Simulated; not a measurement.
AgI (zinc blende, F-43m), a = b = c = 6.4500 Å, α = β = γ = 90.00°; the cell used has 2 atoms.

Relaxed with PBEsol. Independent-particle spectrum: no excitons, no local fields, no scissors shift; 0.1 eV broadening; ε₁ of the summed bands alone.

Q: Tabulate the dielectric function from the unnamed program at the PBEsol level (PAW).

A: 

| E (eV) | ε₁ xx | ε₂ xx |
|---|---|---|
| 0.0 | 5.86 | 0.00 |
| 0.4 | 5.91 | 0.00 |
| 0.8 | 6.11 | 0.00 |
| 1.2 | 6.82 | 0.25 |
| 1.6 | 6.58 | 1.06 |
| 2.0 | 6.47 | 1.26 |
| 2.4 | 6.58 | 1.47 |
| 2.8 | 6.91 | 1.82 |
| 3.2 | 7.48 | 2.76 |
| 3.6 | 5.84 | 4.20 |
| 4.0 | 5.38 | 3.42 |
| 4.4 | 5.82 | 3.09 |
| 4.8 | 7.08 | 3.31 |
| 5.2 | 9.58 | 8.62 |
| 5.6 | 2.40 | 7.25 |
| 6.0 | 3.40 | 5.68 |
| 6.4 | 4.38 | 10.21 |
| 6.8 | 1.04 | 8.57 |
| 7.2 | -1.37 | 6.45 |
| 7.6 | -0.58 | 5.37 |
| 8.0 | -2.54 | 4.99 |
| 8.4 | -2.24 | 3.10 |
| 8.8 | -1.19 | 2.08 |
| 9.2 | -0.47 | 2.45 |
| 9.6 | -1.09 | 2.71 |
| 10.0 | -0.88 | 1.92 |
| 10.4 | -0.69 | 2.00 |
| 10.8 | -1.11 | 1.58 |
| 11.2 | -0.66 | 1.12 |
| 11.6 | -0.34 | 1.11 |
| 12.0 | -0.34 | 1.03 |

Q: From ε at 1.4 eV (xx: 6.75 + 0.85i), find n, k, the normal reflectivity and the absorption coefficient.

A: n = 2.61, k = 0.163, R = 20 %, α = 2kE/ħc = 23000 cm⁻¹.

With all bands, ε∞ without local fields is 6.03. DFPT, with local fields, gives 5.58.

Symmetry was held in the PBEsol relaxation. The run is not spin-polarised. Scalar-relativistic: spin–orbit coupling is off unless named, which matters more the heavier the elements.

Potentials: the earlier of the program's two PAW sets. The files were generated under PBE; for other functionals the program regenerates the frozen cores, and for LDA and PBEsol the local potential too.
